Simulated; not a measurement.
A distorted cell of Ba (bcc, W type):

```
Ba
1.0
   -5.02120     5.02120     5.02120
    2.51060    -2.51060     2.51060
    2.51060     2.51060    -2.51060
Ba
2
Cartesian
  0.00000   0.00000   0.00000
 -1.21060   2.51060   2.51060
```

Method: PBE (plane waves to 420 eV, PAW, scalar-relativistic). k mesh 11×11×11 (Γ-centred), Fermi-Dirac smearing 0.05 eV. The energy includes the smearing's −TS. Stress and pressure are positive under compression. With partly filled bands, energies and forces of such displacements shift with the k mesh and the smearing. Ba was relaxed with its symmetry unable to fall. The relaxation of Ba began in Cmcm and ended in this group.

Question: What forces act on the atoms (eV/Å, Cartesian)?

Answer: 
```
atom      Fx     Fy     Fz
----  ------  -----  -----
Ba1    0.396  0.000  0.000
Ba2   -0.396  0.000  0.000
```

Question: Give the stress tensor in GPa and the pressure.

Answer: 
```
   -1.6      0.0      0.0
    0.0      0.7      1.7
    0.0      1.7      0.7
```
The pressure, a third of the trace, is -0.1 GPa.

Question: In it atom 2 sits (1.300, 0.000, 0.000) Å away from its relaxed site. What is its energy relative to the relaxed cell?

Answer: 416 meV/cell.

(For displaced atoms, the force is minus the slope of the energy, and its curvature is a force constant, which sets phonon frequencies.)
